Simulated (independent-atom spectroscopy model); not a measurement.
**K₃SnHF₈: X-ray fluorescence**

Material: K₃SnHF₈, density 2.876 g/cm³ (from a DFT-relaxed cell). Simulated primary fluorescence of a thick homogeneous sample (Sherman equation, xraylib cascade cross sections); no secondary enhancement or detector response. Only a fixed set of main lines is modelled (Kα, Kβ; from Sc Lℓ, Lη, Lα, Lβ1-4,6,15, Lγ1-3; from Gd Mα and Mβ, which are rough), and Siegbahn partners within 80 eV are merged at their weighted mean. Lines under 1 keV or 0.3 % are left out.

Input settings:

```yaml
task: "xrf"
elements: ["K", "Sn", "H", "F"]
counts: [3, 1, 1, 8]
density: 2.876   # g/cm^3
photon_energy: 20.216   # keV
incidence_angle: 45   # deg
take_off_angle: 45   # deg
```

Conditions: 20.216 keV photons, incidence 45°, take-off 45° from the surface.

```
energy (keV)  assignment  relative intensity  depth (μm)
       3.045       Sn Lℓ                 1.3         6.8
       3.272       Sn Lη                0.55         8.2
       3.313     K Kα1,2               100.0         8.4
       3.443    Sn Lα1,2                47.0         9.3
       3.590     K Kβ1,3                14.2          10
       3.663      Sn Lβ1                10.7         4.6
       3.734    Sn Lβ3,4                10.4         4.8
       3.905   Sn Lβ2,15                 3.2         5.4
       4.132      Sn Lγ1                 1.2         4.3
       4.376    Sn Lγ2,3                 1.8         4.2
```

The depth is the 1/e sampling depth of each line in this geometry.

Problem. How do the shares of the listed intensity compare with the atomic fractions?

Solution. K: 60.0 % of the intensity, 23.1 % of the atoms; Sn: 40.0 % of the intensity, 7.7 % of the atoms. Excitation, fluorescence yield and absorption in the matrix differ from line to line. No peak is listed for H, F (not excited, outside the range or under the cut).
